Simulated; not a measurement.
TiPbO$_{3}$:
```cif
data_O3PbTi
_chemical_formula_sum 'Ti1 Pb1 O3'
_space_group_name_H-M_alt 'P4mm'
_space_group_IT_number 99
_space_group_name_Hall 'P 4 -2'
_cell_length_a 3.85877
_cell_length_b 3.85877
_cell_length_c 4.26962
_cell_angle_alpha 90.000
_cell_angle_beta 90.000
_cell_angle_gamma 90.000
loop_
_atom_site_label
_atom_site_type_symbol
_atom_site_symmetry_multiplicity
_atom_site_Wyckoff_symbol
_atom_site_fract_x
_atom_site_fract_y
_atom_site_fract_z
_atom_site_occupancy
Ti1 Ti 1 b 0.50000 0.50000 0.58316 1
Pb1 Pb 1 a 0.00000 0.00000 0.12350 1
O1 O 2 c 0.00000 0.50000 0.49396 1
O2 O 1 b 0.50000 0.50000 0.99563 1
```

Relaxed with PBEsol.

Decompose the optical modes at the zone centre into irreducible representations, and say which are infrared and Raman allowed.

Point group 4mm: Γ_opt = 3A1 + B1 + 4E. Infrared: A1, E. Raman: A1, B1, E.

Assign frequencies (DFPT, the unnamed program at the PBEsol level (PAW); without the LO–TO term).

E 94, A1 156, E 215, E 273, B1 276, A1 367, E 499, A1 677 cm⁻¹.

Subscripts of B labels follow the axes of the standard setting.

Symmetry was held in the PBEsol relaxation; of distortions, only those at the zone centre were tested. The run is not spin-polarised. Scalar-relativistic: spin–orbit coupling is off unless named, which matters more the heavier the elements.

Potentials: the earlier of the program's two PAW sets. The files were generated under PBE; for other functionals the program regenerates the frozen cores, and for LDA and PBEsol the local potential too.
